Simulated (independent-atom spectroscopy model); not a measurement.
Model calculation of the specular X-ray reflectivity by Parratt recursion with Névot-Croce roughness and Henke factors; no beam divergence or background; θ is the grazing angle of incidence, not 2θ. Photon energy 8047.8 eV (λ = 1.5406 Å).

Q: A film of CeO₂ lies on SiO₂ (density 2.2 g/cm³, roughness 0.41 nm). What thickness, density and surface roughness give this curve?

| θ (°) | log₁₀ R |
| --- | --- |
| 0.1 | -0.04 |
| 0.15 | -0.06 |
| 0.2 | -0.09 |
| 0.25 | -0.14 |
| 0.3 | -0.23 |
| 0.35 | -0.39 |
| 0.4 | -0.70 |
| 0.45 | -1.29 |
| 0.5 | -2.08 |
| 0.55 | -1.87 |
| 0.6 | -1.72 |
| 0.65 | -1.81 |
| 0.7 | -2.11 |
| 0.75 | -2.64 |
| 0.8 | -3.21 |
| 0.85 | -2.85 |
| 0.9 | -2.61 |
| 0.95 | -2.59 |
| 1 | -2.74 |
| 1.05 | -3.09 |
| 1.1 | -3.68 |
| 1.15 | -3.84 |
| 1.2 | -3.42 |
| 1.25 | -3.23 |
| 1.3 | -3.23 |
| 1.35 | -3.41 |
| 1.4 | -3.77 |
| 1.45 | -4.33 |
| 1.5 | -4.32 |
| 1.55 | -3.93 |
| 1.6 | -3.76 |
| 1.65 | -3.77 |
| 1.7 | -3.94 |
| 1.75 | -4.30 |
| 1.8 | -4.82 |
| 1.85 | -4.76 |
| 1.9 | -4.40 |
| 1.95 | -4.24 |
| 2 | -4.25 |
| 2.05 | -4.42 |

A: The curve was made with thickness 12.4 nm, density 6.96 g/cm³ and roughness 0.33 nm. In a fit the fringe spacing fixes the thickness, the fringe contrast, and the critical angle where the film's is the higher one, the density, and the decay at high angle the roughness. Three successive clear minima on this grid, from 1.15° to 1.8°, give λ/(2Δsin θ) ≈ 14 nm without a refraction correction.
